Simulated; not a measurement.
**Run, LaZn4**

input.yaml

```yaml
crystal:
  lattice:
    - [3.405346, 5.128079, 0.01973]
    - [3.138109, -4.963777, 0.060863]
    - [-0.077822, 0.02442, -6.304154]
  atoms:
    - { symbol: La, position: [0.740308, 0.260513, 0.769637] }
    - { symbol: La, position: [0.253332, 0.724725, 0.26503] }
    - { symbol: Zn, position: [0.195902, 0.863742, 0.790709] }
    - { symbol: Zn, position: [0.857675, 0.15274, 0.255463] }
    - { symbol: Zn, position: [0.384755, 0.594528, 0.758597] }
    - { symbol: Zn, position: [0.594886, 0.405398, 0.263189] }
    - { symbol: Zn, position: [0.207493, 0.171109, 0.978467] }
    - { symbol: Zn, position: [0.810945, 0.833686, 0.508678] }
    - { symbol: Zn, position: [0.792589, 0.756941, 0.011684] }
    - { symbol: Zn, position: [0.210006, 0.216186, 0.506889] }
kpoints:
  mp_grid: { grid: [3, 4, 3], shift: [0.0, 0.5, 0.5] }
magnetization:
  spin_polarized: false
scf:
  occupations: { method: fermi_dirac }
  lower_state_search: "off"
  max_iter: 200
hamiltonian:
  pseudopotentials: { kind: paw }
  xc: revpbe
basis:
  ecutwfc: 420
  fft_grid_basis: typed
output:
  forces: true
  stress: true
  eigenvalues: true
  bader: true
  populations: true
  elf: true
  write_potential: true
  volumetric_format: npy
  dos:
    e_range: [-12, 8]
    de: 0.05
    projected: { site_lists: { La: [La], Zn: [Zn] } }
checkpoint:
  read: saved_state
```

The run starts from an earlier solution of this cell. 

Excerpt of what it printed:

```
Free energy (F): -39099.3250 eV
Harris-Foulkes:  -39099.3250 eV  (|F-HF|=2.41e-8)
Internal energy: -39099.1460 eV  (E = F + TS)
E sigma→0 (E₀):  -39099.2355 eV
Entropy (-TS):   -0.1790 eV (-17.899 meV/atom)
Fermi energy:    9.9587 eV
--- Per-component energies (eV) ---
  E_band       = 215.1136
  E_kinetic    = 1426.8670
  E_local      = -14988.0276  (includes V_loc(G=0)·N_el)
  E_nonlocal   = 5063.2210
  E_hartree    = 6332.4872
  E_xc         = -1382.1446
  E_vxc        = -711.8129  (∫ρ·V_xc dr)
  E_paw        = -25463.8243  (= ΣΔE_a)
  E_vpaw       = -3240.0930  (= ΣTr[D̂ρ^β])
  E_aug_tail   = -0.0029  (compensation charges beyond the density's cutoff)
  E_ewald      = -10087.1870
  E_core_change = -0.5349  (= ΣΔE_core)
  E_smearing   = -0.1790  (= −TS)
--- Forces (eV/Å), atoms counted from 1 ---
  atom   1  La     0.0803    -0.2550     0.1746
  atom   2  La     0.3444     0.3454    -0.0832
  atom   3  Zn    -1.7523     0.9685     2.0611
  atom   4  Zn     0.1206    -0.4356     0.4286
  atom   5  Zn     0.3123     0.9344     0.0145
  atom   6  Zn    -0.2108     0.3630    -0.1484
  atom   7  Zn     1.7369    -2.3516    -2.0146
  atom   8  Zn    -0.9760     0.6106    -0.4593
  atom   9  Zn     0.1387    -0.4448     0.1631
  atom  10  Zn     0.2058     0.2651    -0.1364
--- Stress (GPa, compression-positive) ---
        0.0209      -3.5157      -1.9189
       -3.5157       3.8636       1.9254
       -1.9189       1.9254       0.1795
  P = ⅓ Tr σ = 1.3547 GPa (13.547 kbar)
--- Löwdin populations: 10 sites ---
  site symbol       q [e]
     0     La     12.1093
     1     La     12.0845
     2     Zn     11.2483
     3     Zn     11.2604
     4     Zn     11.2602
     5     Zn     11.2641
     6     Zn     11.2848
     7     Zn     11.3042
     8     Zn     11.2780
     9     Zn     11.2787
  spilling = 0.0307 (of n_electrons = 118.0000)
--- Bader charges: 10 sites ---
  site symbol  charge [e]  shift [e]
     0     La      1.3924     0.0000
     1     La      1.3990     0.0000
     2     Zn     -0.4549     0.0001
     3     Zn     -0.4745     0.0001
     4     Zn     -0.3236     0.0000
     5     Zn     -0.3183     0.0001
     6     Zn     -0.2732     0.0000
     7     Zn     -0.3172     0.0001
     8     Zn     -0.3179     0.0001
     9     Zn     -0.3118     0.0001
```

Origin: a strained cell with displaced atoms, so it need not be a known compound. Caveats: the k mesh is coarse if the cell is a metal; atoms or cell far from equilibrium; forces of this functional can be a tenth off on these datasets; f levels without a U or exact exchange are poorly placed.

The run behind this (10 atoms in its input) took 3 min of wall time on 2 threads (processor not recorded). The program was a development build.
